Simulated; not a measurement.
AgI (wurtzite, P6_3mc) at seven volumes, PBE (plane waves, PAW), shape and atoms relaxed at each. One pressure is withheld.

```json
[
 {"V (Å³/atom)": "33.136", "P (GPa)": "3.14", "gap on the k-mesh (eV)": "1.37"},
 {"V (Å³/atom)": "34.229", "P (GPa)": "1.89", "gap on the k-mesh (eV)": "1.37"},
 {"V (Å³/atom)": "35.321", "P (GPa)": "0.86", "gap on the k-mesh (eV)": "1.37"},
 {"V (Å³/atom)": "36.414", "P (GPa)": "0.00", "gap on the k-mesh (eV)": "1.37"},
 {"V (Å³/atom)": "37.506", "P (GPa)": "-0.71", "gap on the k-mesh (eV)": "1.37"},
 {"V (Å³/atom)": "38.599", "P (GPa)": "?", "gap on the k-mesh (eV)": "1.37"},
 {"V (Å³/atom)": "39.691", "P (GPa)": "-1.78", "gap on the k-mesh (eV)": "1.37"}
]
```

Problem. Fit the shown pressures and predict the withheld one.

Solution. P = (3/2)B₀(x^(7/2) − x^(5/2))[1 + (3/4)(B′ − 4)(x − 1)] with x = (V₀/V)^(2/3). Least squares on the six rows gives V₀ = 36.415 Å³/atom, B₀ = 25.9 GPa, B′ = 5.28. At V = 38.599, x = 0.9619 and P = -1.29 GPa. The run itself gave -1.29 GPa.

The gap stays at 1.37 eV at all seven volumes.

The cell was relaxed with PBE under the symmetry of its start. No spin polarisation was allowed. Spin–orbit coupling is left out wherever it is not named.

Potentials: the later of the program's two PAW sets.
